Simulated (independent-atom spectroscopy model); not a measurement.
Model calculation of the refractive index n = 1 − δ + i β from Henke atomic scattering factors, independent atoms; the tables cover 30 eV to 30 keV.

The intended calculation: HoCu₃Te₃, density 7.319 g/cm³, photon energy 17479.3 eV.

Task: This was typed. What does the program do?

```yaml
formula: Ho3Cu3Te
density: 7.319   # g/cm3
photon_energy: 17479.3   # eV
```

Result: It runs and returns δ = 4.166e-06, β = 2.519e-07. The atom counts were typed in reverse order, Ho₃Cu₃Te for HoCu₃Te₃. The sound input gives δ = 4.172e-06 and β = 1.902e-07.
